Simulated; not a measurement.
A geometry of ZnAu away from equilibrium: step 3 of the relaxation of a relaxed ZnAu cell with one Zn and one Au atom exchanged in a cell of 4 atoms. All values below come from PBE (plane waves to 420 eV, PAW, scalar-relativistic). Γ-centred k-mesh 5×10×10 on the run's cell (coarser than for final values), Fermi–Dirac smearing 0.05 eV. The plane waves were selected for a different cell earlier on the path.

```xyz
4
Lattice="6.0623 0.0000 0.0000 0.0000 3.2260 0.0000 0.0000 0.0000 3.2260" Properties=species:S:1:pos:R:3 pbc="T T T"
Zn     1.5193     1.6130     1.6130
Au     4.3030     1.6130     1.6130
Au     0.2438     0.0000     0.0000
Zn     3.0274     0.0000     0.0000
```

Q: What forces act on the atoms (eV/Å)?

A: 
```csv
atom,Fx,Fy,Fz
Zn1,0.17,0.00,0.00
Au2,0.48,0.00,0.00
Au3,-0.48,0.00,0.00
Zn4,-0.17,0.00,0.00
```

The path ends in P4/nmm (No. 129) (AFLOW prototype AB_tP4_129_c_c (B11, as in TiCu)). No spin polarisation in the result.

The run could not lose the symmetry of its start.

The runs began from a structure in Materials Project; this end point is another cell, not compared with measured phases.
